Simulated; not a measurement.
Yb3SnO (anti-perovskite, space group No. 221) at seven volumes, r²SCAN in a plane-wave PAW code, scaled uniformly. One row is withheld.

```
V (Å³/atom)  P (GPa)
-----------  -------
19.616          8.06
20.262             ?
20.909          2.26
21.556          0.00
22.202         -1.93
22.849         -3.56
23.496         -4.95
```

Task: Fit the shown pressures and predict the withheld one.

Result: P = (3/2)B₀(x^(7/2) − x^(5/2))[1 + (3/4)(B′ − 4)(x − 1)] with x = (V₀/V)^(2/3). Least squares on the six rows gives V₀ = 21.555 Å³/atom, B₀ = 69.4 GPa, B′ = 4.41. At V = 20.262, x = 1.0421 and P = 4.92 GPa. The run itself gave 4.92 GPa.

Space group Pm-3m (anti-perovskite). The workflow started from an entry of the Crystallography Open Database (COD). Whether it is the stable phase at ambient conditions was not checked. Symmetry was held in the r²SCAN relaxation; whether a distortion lowers the energy is not shown. The workflow began spin-polarised and lost its moments. The 4f shell is in the valence. No Hubbard U is applied. Scalar-relativistic: spin–orbit coupling is off unless named, which matters more the heavier the elements.

Potentials: the later of the program's two PAW sets.
